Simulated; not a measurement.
**Fermi surface of ZnRh (Pm-3m)**

```
Zn Rh
1.0
     2.97338    0.00000    0.00000
     0.00000    2.97338    0.00000
     0.00000    0.00000    2.97338
Zn Rh
1 1
Direct
  0.50000 0.50000 0.50000
  0.00000 0.00000 0.00000
```

Computed, not measured; unless marked otherwise by PBEsol, all-electron LAPW, scalar-relativistic. k mesh 12×12×12, fine mesh 20×20×20, Fermi-Dirac smearing of 0.080 eV, basis error target 1 meV/atom. The cell was relaxed by PAW under this functional. The structure is one entry of a database and needn't be the stable phase.

Levels and slopes are solved on a 20×20×20 mesh, and each state is taken as quadratic over its cell.

**Question.** What is the density of states at the Fermi level, and which bare Sommerfeld coefficient follows?

**Answer.** N(E_F) = 0.509 states/eV/atom (both spins), so γ = (π²/3) k_B² N(E_F) = 1.2 mJ/(mol-atom K²) without electron-phonon or spin-fluctuation enhancement.

**Question.** What Drude plasma energy and σ/τ do the band velocities give?

**Answer.** (ħω_p,α)² = (e²/ε₀VN_k) Σ_nkσ (∂E/∂k_α)² δ(E − E_F) gives ħω_p = (7.27, 7.27, 7.27) eV along x, y, z, and σ/τ = ε₀ω_p² = 10.8×10²⁰ Ω⁻¹m⁻¹s⁻¹ along x. Weighted by the density of states, the mean Fermi speed is 0.668×10⁶ m/s; the surface has an area of 21.1 Å⁻² for each spin direction.

**Question.** Which bands cross the Fermi level, and what do they carry?

**Answer.** 

| band | filled part | N (states/eV/cell) | speed (10⁶ m/s) | 5th to 95th percentile | area (Å⁻²) | filling |
| --- | --- | --- | --- | --- | --- | --- |
| 1 | 0.98 | 0.0964 | 0.573 | 0.15 to 0.65 | 1.71 | nearly full |
| 2 | 0.86 | 0.429 | 0.567 | 0.46 to 0.81 | 7.56 | partly filled |
| 3 | 0.66 | 0.492 | 0.775 | 0.02 to 1.06 | 11.8 | partly filled |

**Question.** Map the plane k₃ = 1/2 of the mesh: how many bands lie under the Fermi level at each point, counted from the least on the plane?

**Answer.** k₁ runs to the right and k₂ upwards, each from −½ to ½ with 0 in the middle (the axes needn't be at right angles):
```
00011111113111111100
00011111223221111100
01111122233322211111
11112222233322222111
11112222233322222111
11122222333332222211
11122223333333222211
11222233333333322221
11233333333333333321
33333333333333333333
11233333333333333321
11222233333333322221
11122223333333222211
11122222333332222211
11112222233322222111
11112222233322222111
01111122233322211111
00011111223221111100
00011111113111111100
00001111113111111000
```

**Question.** Tabulate the nesting function ξ(q) = Σ δ(ε_k) δ(ε_k+q) on the lines that the mesh holds, over its zone mean.

**Answer.** The deltas are Gaussians of 0.1 to 0.2 eV, set by mesh and band speed, and are averaged over mesh cells, which smears them further. ξ grows towards q = 0 in any metal, and zigzags from point to point can be the mesh's; no second mesh was run.

```
Fine mesh : 20, 20, 20
```

| line | part | nesting |
| --- | --- | --- |
| Gamma-X | 0.2 | 2.061 |
| Gamma-X | 0.4 | 1.724 |
| Gamma-X | 0.6 | 1.294 |
| Gamma-X | 0.8 | 0.9829 |
| Gamma-X | 1 | 1.035 |
| X-M | 0 | 1.035 |
| X-M | 0.2 | 0.9273 |
| X-M | 0.4 | 0.9154 |
| X-M | 0.6 | 0.9692 |
| X-M | 0.8 | 1.108 |
| X-M | 1 | 1.17 |
| M-Gamma | 0 | 1.17 |
| M-Gamma | 0.2 | 1.049 |
| M-Gamma | 0.4 | 0.9324 |
| M-Gamma | 0.6 | 1.072 |
| M-Gamma | 0.8 | 1.664 |
| Gamma-R | 0.2 | 1.208 |
| Gamma-R | 0.4 | 0.8804 |
| Gamma-R | 0.6 | 0.9769 |
| Gamma-R | 0.8 | 1.207 |
| Gamma-R | 1 | 0.5462 |
| R-X | 0 | 0.5462 |
| R-X | 0.2 | 1.076 |
| R-X | 0.4 | 1.048 |
| R-X | 0.6 | 0.9511 |
| R-X | 0.8 | 0.8935 |
| R-X | 1 | 1.035 |
| R-M | 0 | 0.5462 |
| R-M | 0.2 | 0.8226 |
| R-M | 0.4 | 0.9803 |
| R-M | 0.6 | 0.9307 |
| R-M | 0.8 | 1.243 |
| R-M | 1 | 1.17 |

**Question.** On PAW files the program sums the optical response inside the mesh cells, interband lines and its own Drude term. Where does ε₁ rise through zero (a sharp plasmon if ε₂ is small there), and how much light is reflected?

**Answer.** 

| Item | Value |
| --- | --- |
| Fine mesh | 20, 20, 20 |
| Window top | 25 eV |
| Line width | 0.1 eV |
| Drude damping | 0.2 eV |
| ε₁ rises through zero at x | 1.89, 4.49, 6.15, 12.43, 14.31 eV |
| ε₂ there x | 13.18, 4.82, 5.3, 2.17, 2.05 |
| Plasma energy (x, y, z) | 7.104, 7.104, 7.104 eV |
| Reflectivity at 1 eV, x-polarised | 0.86 |
| Reflectivity at 2 eV, x-polarised | 0.4664 |
| Reflectivity at 3 eV, x-polarised | 0.5124 |

The plasma energy here is the program's own sum at the run's smearing; it differs from the value above by up to 2 %, through mesh and smearing.

**Question.** What does PAW give for the same cell?

**Answer.** N(E_F) = 0.507 states/eV/atom and ħω_p,x = 7.27 eV.

Caveats: filled d bands lie too high at this level, so their transitions start too early; these sums move with the mesh, by several per cent and more for small sheets; frozen-core PAW files fitted under PBE, their cores solved anew for the functional of the run.

Run times: of two timed runs behind this (PBEsol band structure; inputs of 2 atoms), the shorter took 97 s of wall time and the longer 5.1 min, on one thread of Arm Neoverse V1. Launch command: `dft run input.yaml --threads 1 --pin off --max-ram 3072MiB --backend cpu --events-out ev --progress --plain --runs-dir out`. The hosts were shared, so the times are rough. The program was a development build.
